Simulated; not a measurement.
Candidates compared on computed values. The energy that a pulse needs to warm a small volume, and the thermal time constant, scale with heat capacity per volume.

The yardstick is MgO. A cube of 20 nm edge is warmed by 100 K from 300 K, with the heat capacity held at its 300 K value. All rows have a gap.

Methods, by column: C_V, highest phonon, zero-point energy, vibrational entropy: PBE, harmonic phonons over the whole zone; volume per atom: PBE, relaxed cell.

Model phases, started by placing the elements on a structure type or from a typed cell, with no claim that they are known: 6H-ZnO. Started from a generated cinnabar-type cell, which relaxed to rock salt: MgO. Spin–orbit coupling is left out unless named.

The figures follow from the printed values by these rules: share of the Dulong–Petit value = C_V/24.94; C per volume = C_V/(0.6022 V); energy = C per volume × edge³ × ΔT, with 1 nm³ = 10⁻²¹ cm³.

```
crystal                     C_V at 300 K (J/(K·mol of atoms))  V (Å³/atom)  highest phonon (cm⁻¹)  zero-point energy (meV/atom)  vibrational entropy at 300 K (J/(K·mol of atoms))  share of 3R (%)  C per volume (J/(K·cm³))  energy (fJ)
--------------------------  ---------------------------------  -----------  ---------------------  ----------------------------  -------------------------------------------------  ---------------  ------------------------  -----------
NaF (rock salt)                                          22.8        12.99                    389                            39                                               27.1               91                     1.895          1.5
MgO (rock salt), reference                               19.0         9.62                    678                            70                                               14.7               76                     3.280          2.6
CaO (rock salt)                                          21.3        14.09                    537                            52                                               21.2               85                     2.510          2.0
KI (rock salt)                                           24.7        46.31                    127                            13                                               55.4               99                     0.886         0.71
6H-ZnO                                                   20.5        12.32                    522                            55                                               23.4               82                     2.763          2.2
LiCl (rock salt)                                         23.3        17.08                    387                            34                                               31.2               93                     2.265          1.8
4H-ZnS                                                   22.7        20.17                    327                            38                                               30.4               91                     1.869          1.5
```

Task: Check the column «C per volume (J/(K·cm³))» against the rules: one row is wrong, and what depends on it inherits the slip. Find and correct it.

Result: The row of NaF shows 1.895. From its own inputs, heat capacity per volume: 22.8/(0.6022 × 12.99) = 2.915 J/(K·cm³). Carried on: energy: 2.915 × 20³ × 100 × 10⁻⁶ = 2.3 fJ. The other rows agree with the rules.

With the correction: By heat capacity per volume (lowest first): KI (0.886 ± 0.048), 4H-ZnS (1.869 ± 0.10), LiCl (2.265 ± 0.12), CaO (2.510 ± 0.14), 6H-ZnO (2.763 ± 0.15) ≈ NaF (2.915 ± 0.16), MgO (3.280 ± 0.18). The ± follows from allowances picked for this note (C_V 2 %, volume per atom 4 %, 3 % for the model), carried to first order and added in quadrature; ≈ joins neighbours closer than their two ± added in quadrature. On this figure 6 of 6 candidates do clearly better than the reference.

Constant-volume harmonic values; C_P is higher, by little in stiff crystals and by several percent in soft ones. Where several phases of a formula are at hand, those over 0.1 eV/atom above the lowest were not drawn (by r²SCAN where it compared them, else by the largest value; a layered or molecular lowest phase counts only with a dispersion term); other phases could lie lower still. Rows are perfect crystals in the structures named, stable or not; films, defects and interfaces will differ. Rows were sampled with a lean to familiar crystals, related or not, whatever their agreement with measurement; tables with many equal figures were not kept. Limits of the draw: crystals with a gap; no unfamiliar magnets, and cubic perovskites only if shown or known to be stable. As a rule kept out of such tables: 4f compounds, open-shell compounds run without a Hubbard term, cells found unstable in the tests at hand, cells close to a higher symmetry, and runs set to a pressure or over 12 % in volume from the crystal's fullest run.
